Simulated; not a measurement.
Crystals of one space group, with the same sites and like axis ratios (P4/nmm), relaxed and computed with an electronic-structure code at the PBE level (PAW).

| crystal | a (Å) | V (Å³/atom) | B₀ by P(V) fit (GPa) | ΔH_f (eV/atom) | spin order and moments (μB) |
|---|---|---|---|---|---|
| Fe2Si | 3.403 | 11.84 | 183 | -0.27 | ferromagnetic; net 1.23 per atom; largest site about 2.1 |
| Y2Si | 4.352 | 25.28 | 64.1 | -0.54 | not spin-polarised |
| SiMo2 | 3.641 | 15.11 | 219 | -0.17 | not spin-polarised |
| Y2Ge | 4.376 | 25.82 | 61.5 | -0.64 | not spin-polarised |
| SiW2 | 3.693 | 15.36 | 243 | 0.10 | not spin-polarised |

Spin orders computed, not proven ground states: Fe2Si, P4/nmm (Fe on 2a, Fe on 2c, Si on 2c) ferromagnetic. Constructed cells (a structure type filled with these elements, in neither database checked): Fe2Si, P4/nmm (Fe on 2a, Fe on 2c, Si on 2c); Y2Si, P4/nmm (Y on 2a, Y on 2c, Si on 2c); SiMo2, P4/nmm (Mo on 2a, Mo on 2c, Si on 2c); Y2Ge, P4/nmm (Y on 2a, Y on 2c, Ge on 2c); SiW2, P4/nmm (W on 2a, W on 2c, Si on 2c). All cells were relaxed under the symmetry of their starts (and spin orders); stability against distortions was not tested throughout. Rows with no word on spin ran without spin polarisation. Spin–orbit coupling is left out wherever it is not named.

Potentials: the later of the program's two PAW sets.

Formation energies count from the lowest solids of the elements computed at the same level, not from gases.
